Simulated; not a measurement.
**Data sheet: NiGe (DFT)**

NiGe:
```cif
data_GeNi
_chemical_formula_sum 'Ni1 Ge1'
_space_group_name_H-M_alt 'Pm-3m'
_space_group_IT_number 221
_space_group_name_Hall '-P 4 2 3'
_cell_length_a 2.92916
_cell_length_b 2.92916
_cell_length_c 2.92916
_cell_angle_alpha 90.000
_cell_angle_beta 90.000
_cell_angle_gamma 90.000
loop_
_atom_site_label
_atom_site_type_symbol
_atom_site_symmetry_multiplicity
_atom_site_Wyckoff_symbol
_atom_site_fract_x
_atom_site_fract_y
_atom_site_fract_z
_atom_site_occupancy
Ni1 Ni 1 a 0.00000 0.00000 0.00000 1
Ge1 Ge 1 b 0.50000 0.50000 0.50000 1
```

Space group Pm-3m (No. 221), CsCl type; conventional cell a = b = c = 2.9292 Å, α = β = γ = 90.00°.

Method: PBEsol in a plane-wave PAW code. Geometry: relaxed at this level of theory. Other levels are named where they apply.

### Cell and energy

```
Item                                                                 Value
-----------------------------------------------------  -------------------
Volume per atom                                                   12.57 Å³
Density                                                         8.68 g/cm³
Formation energy from the elements (no fitted shifts)  -12 kJ/mol of atoms
```

### Electronic structure

```
Item                                                                        Result
------------------------------------  --------------------------------------------
Electronic character                                             metallic (no gap)
Density of states at the Fermi level  0.49 states/eV per atom (mean over ±0.08 eV)
Gap with spin–orbit coupling                                       none (metallic)
```

### Magnetism

```
Item                                              Result
--------------  ----------------------------------------
Magnetic order  non-magnetic (starting moments vanished)
```

### Mechanics

```
Item                                                                          Result
--------------------------------------------  --------------------------------------
Bulk modulus (Birch–Murnaghan fit)                                         1540 kbar
Pressure derivative B′                                                           4.9
Elastic constants (relaxed ions, GPa)               C11 = 181, C12 = 141, C44 = 16.3
Mechanical stability                          stable (all eigenvalues of C positive)
Hill bulk and shear moduli                                          155 and 17.6 GPa
Young's modulus                                                             50.8 GPa
Poisson's ratio                                                                 0.45
Debye temperature from the elastic constants                                   207 K
```

### Phonons

```
Property                                        Value
-----------------------------  ----------------------
Highest zone-centre frequency                149 cm⁻¹
Zone-centre stability          no imaginary mode at Γ
```

A made-up cell: these elements were put on the sites of a structure type; neither database checked (COD, Materials Project) lists it. COD files the formula under space group No. 62, so this cell is another polymorph or a model. Whether it is the stable phase at ambient conditions was not checked. Symmetry was held in the PBEsol relaxation. The workflow began spin-polarised and lost its moments. As this level gives no gap, shear constants depend on the k-mesh and smearing (Fermi–Dirac, 0.1 eV here). As this level gives no gap, phonon frequencies hold no LO–TO term and depend on the k-mesh and smearing (Fermi–Dirac, 0.1 eV here). The references are the lowest solids computed at this level, not always the standard phases. Scalar-relativistic: spin–orbit coupling is off unless named, which matters more the heavier the elements.

Potentials: the earlier of the program's two PAW sets. The files were generated under PBE; for other functionals the program regenerates the frozen cores, and for LDA and PBEsol the local potential too.
